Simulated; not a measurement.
Cs2O in space group R-3m (No. 166; Cs on 6c, O on 3a), DFT-PBEsol with PAW potentials. The conduction-band minimum lies at Γ, with 1 equivalent valley. Second derivatives d²E/dk² of the lowest band at one valley (eV·Å²), along Cartesian directions:

| direction | d²E/dk² |
|---|---|
| [100] | 22.42 |
| [010] | 22.42 |
| [001] | 18.73 |
| [110] | 22.42 |
| [101] | 20.57 |
| [011] | 20.58 |

Question: Find the principal effective masses, the density-of-states mass and the conductivity mass.

Answer: Off-diagonal terms follow from H_xy = H[110] − (H_xx + H_yy)/2, and m*/mₑ = 7.620 eV·Å² over each eigenvalue: 0.34, 0.34, 0.41. One valley's DOS mass (m₁m₂m₃)^(1/3) = 0.36, conductivity mass 3/(Σ 1/mᵢ) = 0.36 mₑ.

Question: What effective density of states Nc follows at 300 K for parabolic valleys?

Answer: Nc = 2.509e19 × 1 × (0.36)^(3/2) ≈ 5.4e18 cm⁻³.

Its axis ratio c/a = 5.06 departs by over 6 % from that of the usual cell of this phase: another minimum, or an error of the functional. The PBEsol relaxation kept the symmetry of its start; its stability against distortions is not shown here. Spin–orbit coupling is left out wherever it is not named.

Potentials: the later of the program's two PAW sets.

Edges and masses are those of Kohn–Sham bands, whose gap is no quasiparticle gap.
